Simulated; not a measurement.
A Sr$_{4}$P$_{2}$O cell: a random packing of atoms, relaxed.

```yaml
crystal:
  lattice:
    - [7.47421, 0.48493, -0.18121]
    - [0.49594, 8.11728, 0.27329]
    - [-0.14229, 0.24666, 7.28882]
  atoms:
    - { symbol: Sr, position: [0.10066, 0.20168, 0.28876] }
    - { symbol: Sr, position: [0.52208, 0.87658, 0.15528] }
    - { symbol: Sr, position: [0.84061, 0.95062, 0.61996] }
    - { symbol: Sr, position: [0.36814, 0.75417, 0.70388] }
    - { symbol: Sr, position: [0.61584, 0.38533, 0.35245] }
    - { symbol: Sr, position: [0.43612, 0.31081, 0.88275] }
    - { symbol: Sr, position: [0.96864, 0.35249, 0.78520] }
    - { symbol: Sr, position: [0.06803, 0.63817, 0.16275] }
    - { symbol: P, position: [0.85272, 0.97989, 0.03158] }
    - { symbol: P, position: [0.67372, 0.57050, 0.98383] }
    - { symbol: P, position: [0.26384, 0.46976, 0.52571] }
    - { symbol: P, position: [0.14199, 0.97139, 0.95280] }
    - { symbol: O, position: [0.85978, 0.22327, 0.51079] }
    - { symbol: O, position: [0.18051, 0.38936, 0.04079] }
```

Level of theory: DFT PBE, scalar-relativistic, plane waves, PAW.

Plane waves to 420 eV, a k mesh through Γ of 3×4×4 on the computed 14-atom cell and Gaussian smearing (0.10 eV); no spin polarisation.

Task: Describe its local order.

Result: Counting as bonded all pairs within 1.2 times the summed covalent radii:

```tsv
atom → neighbour	mean count	mean length (Å)	spread (Å)
O → Sr	4.00	2.40	0.07
P → P	0.50	2.26	0.00
P → Sr	5.50	3.12	0.13
Sr → O	1.00	2.40	0.07
Sr → P	2.75	3.12	0.13
Sr → Sr	8.75	4.10	0.29
```

Angles between all pairs of such bonds at an atom (mean ± spread): 109 ± 10° at O, 102 ± 30° at P, 95 ± 35° at Sr.

Task: Does it have a gap?

Result: It has a gap on the mesh of 0.16 eV. Levels at Γ next to the Fermi level (eV from it): -1.52, -1.46, -1.29, -1.12, -0.92, -0.46, 0.36, 0.79, 0.93, 1.16, 1.52, 1.76.


The relaxation stopped before its thresholds.

The k mesh is coarse. An odd mesh misses points on the zone edge, so a gap read on it can be too wide.

Cost: 2 runs of about 22 core-minutes in all (earlier runs that led there not counted), on AMD EPYC 7571 (shared hosts).